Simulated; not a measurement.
## Ba$_{2}$CdReO$_{6}$ single point

input.yaml

```yaml
crystal:
  lattice:
    - [0.0, 4.1585816, 4.1585816]
    - [4.1585816, 0.0, 4.1585816]
    - [4.1585816, 4.1585816, 0.0]
  atoms:
    - { symbol: Ba, position: [0.25, 0.25, 0.25] }
    - { symbol: Ba, position: [0.75, 0.75, 0.75] }
    - { symbol: Re, position: [0.0, 0.0, 0.0] }
    - { symbol: O, position: [0.7575, 0.2425, 0.2425] }
    - { symbol: O, position: [0.2425, 0.7575, 0.2425] }
    - { symbol: O, position: [0.2425, 0.7575, 0.7575] }
    - { symbol: O, position: [0.7575, 0.2425, 0.7575] }
    - { symbol: O, position: [0.2425, 0.2425, 0.7575] }
    - { symbol: O, position: [0.7575, 0.7575, 0.2425] }
    - { symbol: Cd, position: [0.5, 0.5, 0.5] }
  symmetry: { tolerance: 0.0003 }
kpoints:
  mp_grid: { grid: [7, 7, 7], shift: [0, 0, 0] }
  band_path:
    path:
      - [0.0, 0.0, 0.0]
      - [0.5, 0.0, 0.5]
      - [0.625, 0.25, 0.625]
      - [0.375, 0.375, 0.75]
      - [0.0, 0.0, 0.0]
      - [0.5, 0.5, 0.5]
      - [0.5, 0.25, 0.75]
      - [0.5, 0.0, 0.5]
    npoints: 8
magnetization:
  spin_polarized: false
scf:
  occupations: { method: gaussian, width: 0.1733 }
  lower_state_search: "off"
  max_iter: 200
hamiltonian:
  pseudopotentials: { kind: paw }
  xc: pbesol
basis:
  ecutwfc: 420
  fft_grid_basis: typed
output:
  forces: true
  stress: true
  eigenvalues: true
  bader: true
  populations: true
  elf: true
  write_potential: true
  volumetric_format: npy
  dos:
    e_range: [-12, 8]
    de: 0.05
    projected: { site_lists: { Ba: [Ba], Cd: [Cd], O: [O], Re: [Re] } }
checkpoint:
  read: saved_state
```

The run starts from an earlier solution of this cell. 

Parts of the output:

```
Pseudopotentials: kind: paw
Pseudopotential: Ba, paw, valence charge 10, recommended cutoff 420 eV (normal), Ba.paw
Pseudopotential: Re, paw, valence charge 15, recommended cutoff 420 eV (normal), Re.paw
Pseudopotential: O, paw, valence charge 6, recommended cutoff 420 eV (normal), O.paw
Pseudopotential: Cd, paw, valence charge 20, recommended cutoff 420 eV (normal), Cd.paw
Functional definition: PBEsol
  exchange = pbesol_x
  correlation = pbesol_c
Crystal: 10 atoms, lattice volume = 143.835 Å³
Basis set: ecut = 420 eV, 2741 PW (Γ), exchange–correlation on 80×80×80 points (8 copies of the dense FFT grid, shifted against one another)
Bands: 56, of which v1, the nominal top of the filled ones, is band 46 counted from 1 (45 counted from 0)
Symmetry: 48 space group operations
Space group: Fm-3m (ITA 225), of the structure as read, at distance tolerance 1.6e-3 Å
k-points: 20 of 343
Initial density: read from a saved state, or passed on in memory by an earlier SCF of this step, an earlier step, the calling program or the single point that the run made first
Functional: x = pbesol(κ = 0.804, μ = 0.1235), c = pbesol(β = 0.046)
Free energy (F): -34016.8574 eV
Harris-Foulkes:  -34016.8574 eV  (|F-HF|=3.82e-9)
Internal energy: -34016.7441 eV  (E = F + TS)
E sigma→0 (E₀):  -34016.8007 eV
Entropy (-TS):   -0.1133 eV (-11.327 meV/atom)
Fermi energy:    12.0075 eV
--- Per-component energies (eV) ---
  E_band       = -611.0794
  E_kinetic    = 2419.4526
  E_local      = -7597.6926  (includes V_loc(G=0)·N_el)
  E_nonlocal   = 494.8698
  E_hartree    = 3199.4485
  E_xc         = -1345.6701
  E_vxc        = -1354.8520  (∫ρ·V_xc dr)
  E_paw        = -23738.1951  (= ΣΔE_a)
  E_vpaw       = -971.7675  (= ΣTr[D̂ρ^β])
  E_aug_tail   = 0.0144  (compensation charges beyond the density's cutoff)
  E_ewald      = -7450.0614
  E_core_change = 1.0898  (= ΣΔE_core)
  E_smearing   = -0.1133  (= −TS)
--- Forces (eV/Å), atoms counted from 1 ---
  atom   1  Ba     0.0000     0.0000     0.0000
  atom   2  Ba     0.0000     0.0000     0.0000
  atom   3  Re     0.0000     0.0000     0.0000
  atom   4  O     -3.3851     0.0000     0.0000
  atom   5  O      0.0000    -3.3851     0.0000
  atom   6  O      3.3851     0.0000     0.0000
  atom   7  O      0.0000     3.3851     0.0000
  atom   8  O      0.0000     0.0000    -3.3851
  atom   9  O      0.0000     0.0000     3.3851
  atom  10  Cd     0.0000     0.0000     0.0000
--- Stress (GPa, compression-positive) ---
       -6.3651       0.0000       0.0000
        0.0000      -6.3651       0.0000
        0.0000       0.0000      -6.3651
  P = ⅓ Tr σ = -6.3651 GPa (-63.651 kbar)
--- Bader charges: 10 sites ---
  site symbol  charge [e]  shift [e]
     0     Ba      1.5586     0.0000
     1     Ba      1.5586     0.0000
     2     Re      2.4395     0.0012
     3      O     -1.1455     0.0004
     4      O     -1.1455     0.0004
     5      O     -1.1455     0.0004
     6      O     -1.1456     0.0004
     7      O     -1.1455     0.0004
     8      O     -1.1455     0.0004
     9     Cd      1.3166     0.0010
```

Origin: a known structure type with other elements, at an estimated volume, so it need not be a known compound. Caveats: many states at the Fermi level without spin polarisation, so a magnetic state may lie lower; atoms or cell far from equilibrium; wide smearing.

The run behind this (10 atoms in its input) took 85 s of wall time on one thread (processor not recorded). The program was a development build.
